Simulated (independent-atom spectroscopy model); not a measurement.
Ion backscattering of RbVI₃

Material: RbVI₃, density 4.3 g/cm³ (from a DFT-relaxed cell). Simulated ion backscattering from a thin film (Rutherford cross sections with L'Ecuyer screening, mean atomic weights, no energy loss or resonances); ideal resolution, and atoms about as light as the ion give no peak.

Conditions: 1 MeV ⁴He ions, scattering angle 120°.

```tsv
energy (keV)	assignment	relative intensity	kinematic factor	cross section (b/sr)
790	V	6.3	0.7896	4.81
869	Rb	16.3	0.8688	12.4
910	I	100.0	0.9097	25.3
```
